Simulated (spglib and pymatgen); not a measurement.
**Sc₄C₃ in I-43d**

Space group I-43d (No. 220); a = b = c = 7.214 Å, α = β = γ = 90.00°

```json
[
 {"atom": "Sc", "site": "16c", "symmetry": ".3.", "x": "0.2006", "y": "0.2006", "z": "0.2006"},
 {"atom": "C", "site": "12b", "symmetry": "-4..", "x": "0.1250", "y": "0.5000", "z": "0.2500"}
]
```

Question: Do the factor-group analysis of the Γ-point phonons.

Answer: Point group -43m, 14 atoms in the primitive cell, 42 modes. Γ = A1 + 2A2 + 3E + 5T1 + 6T2. Acoustic: T2. IR active: 5T2. Raman active: A1 + 3E + 5T2. Silent: 2A2 + 5T1. (Labels as in phonopy's character tables, standard setting.)

The structure is the DFT-relaxed one (GGA, GGA+U or r2SCAN) of Materials Project entry mp-15661. (spglib and pymatgen; tolerance 0.01 Å.)
